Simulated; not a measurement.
ZnO (rock salt), relaxed and computed with several functionals (plane waves, PAW). Much of their spread follows the volume that each gives.

| functional | V (Å³/atom) | highest Γ mode, no LO–TO term (cm⁻¹) |
|---|---|---|
| PBEsol | 9.70 | 232 |
| LDA | 9.35 | 245 |
| PBE | 10.15 | 204 |
| r²SCAN | 9.71 | ? |

Task: Fit a straight line to ln ω against ln V and predict the withheld value.

Result: Least squares on the 3 shown rows: ln ω = -2.25 × ln V + (10.541), with a scatter of 1 %. For r²SCAN this gives 227. The run itself gave 240, outside the scatter: the line misses something about this case.

Not the usual ambient phase: ZnO, rock salt. All cells were relaxed under the symmetry of their starts (and spin orders); stability against distortions was not tested throughout.

Potentials: the later of the program's two PAW sets.

The program is a plane-wave DFT code.
